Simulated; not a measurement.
Rh:
```
Rh
1.0
    0.00000     2.71637     2.71637
    2.71637     0.00000     2.71637
    2.71637     2.71637     0.00000
Rh
2
Cartesian
  0.00000   0.00000   0.00000
  1.35818   1.35818   1.35818
```

Relaxed with PBEsol. Special points in fractions of this cell's reciprocal vectors: Γ (0.000, 0.000, 0.000); X (0.500, 0.000, 0.500); U (0.625, 0.250, 0.625); K (0.375, 0.375, 0.750); L (0.500, 0.500, 0.500); W (0.500, 0.250, 0.750).

Question: List the band energies nearest the Fermi level at these points for PBEsol (plane waves, PAW).

Answer: In eV from the Fermi level; about four levels below and three above (degenerate sets whole), none deeper than 8.9 eV; points with the same levels are listed once.

```csv
k,below,above
Γ,-4.12 -4.12 -4.12 -1.53 -1.53 -1.53,0.41 0.41 12.55
X,-2.30 -2.30 -2.24 -2.24,0.32 0.32 2.34 2.34
U,-2.90 -2.54 -2.26 -2.09,0.47 0.67 1.92
L,-3.87 -0.96 -0.96 -0.86,0.06 0.06 1.90
W,-2.82 -2.82 -2.27 -2.27,0.70 0.70 2.66 2.66
```

Space group Fd-3m (diamond). The start of the workflow was typed in or built on a structure type; neither database checked (COD, Materials Project) lists it. It is not the phase usual at ambient conditions (space group No. 225). Symmetry was held in the PBEsol relaxation. At this level the phase is mechanically unstable. The workflow began spin-polarised and lost its moments. Spin–orbit coupling is left out wherever it is not named.

Potentials: the earlier of the program's two PAW sets. The files were generated under PBE; for other functionals the program regenerates the frozen cores, and for LDA and PBEsol the local potential too.
